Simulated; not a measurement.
**SnSe4: balancing the decomposition**

Level of theory: DFT PBE, scalar-relativistic, plane waves, PAW. All cells share a 420 eV cutoff and Γ-centred k meshes spaced at most about 0.3 Å⁻¹ (about 0.25 or finer for metals, 2π included). No spin polarisation.

The zero of energy is the elements' standard structures at the same level; no fitted shifts are applied. The references include grey tin.

Temperature and zero-point effects are left out. Weakly bound directions are ill-defined at this level, which has no dispersion term (SnSe2 P-3m1). The reference form of Se is held partly by dispersion forces, which this level lacks.

A trial structure of SnSe4 (reached from: random cell; relaxed: space group P-6m2 (No. 187), a = 4.787 Å, c = 10.281 Å) has a formation energy of 0.305 eV/atom. It holds Se–Se units of three or more atoms (shortest 2.36 Å). At its composition the lowest mixture among the elements and 3 reference phases computed alike (others may be missing) consists of these:

| phase | source | ΔE_f (eV/atom) |
| --- | --- | --- |
| Se (solid) | element | 0.000 |
| SnSe2 (P-3m1) | COD | -0.342 |

Problem. Write the balanced decomposition and find its energy per atom, per formula unit and per mole of formula units.

Solution. Balancing Sn and Se gives SnSe4 → 2 Se + SnSe2. The left side holds 5 atoms, and the products take 2/5 (Se) and 3/5 (SnSe2) of them. The mixture therefore lies at 2/5 × (0.000) + 3/5 × (-0.342) = -0.205 eV/atom. The reaction energy is -0.205 − (0.305) = -0.510 eV/atom. Times 5 atoms that is -2.550 eV per SnSe4, and times 96.485 it is -246 kJ per mole of SnSe4. Decomposition is downhill, so the trial structure is unstable against this mixture.
